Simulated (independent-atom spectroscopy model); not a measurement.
Model calculation of the angle-resolved photoelectron peak ratio of a uniform film on a substrate, with effective attenuation lengths from TPP-2M inelastic mean free paths (nominal band gaps) corrected for elastic scattering by the single-scattering albedo, Dirac-Hartree-Slater cross sections, magic-angle geometry in the dipole approximation. Angles are from the surface normal. Film NbN (7.49 g/cm³) on Al₂O₃ (3.95 g/cm³), photon energy 1486.7 eV, peaks Nb 3p3/2 (film) and O 1s (substrate).

Attenuation lengths: 1.54 nm for the film peak in the film, 1.34 nm for the substrate peak in the film and 2.06 nm in the substrate.

Question: The model is R = R∞·[1 − exp(−d/(L_f cos θ))]/exp(−d/(L_s cos θ)), with L_f and L_s the lengths of the film and substrate peaks in the film, and R∞ = 0.8622 the ratio of the two bulk signals. How thick is the film?

```tsv
emission angle (°)	film/substrate ratio
0	6.38
10	6.64
20	7.49
30	9.33
40	13.3
45	17.2
50	23.8
55	36.3
```

Answer: d = 2.9 nm. At normal emission 1 − exp(−d/L_f) = 0.848 and exp(−d/L_s) = 0.115, which gives R ≈ 6.38.
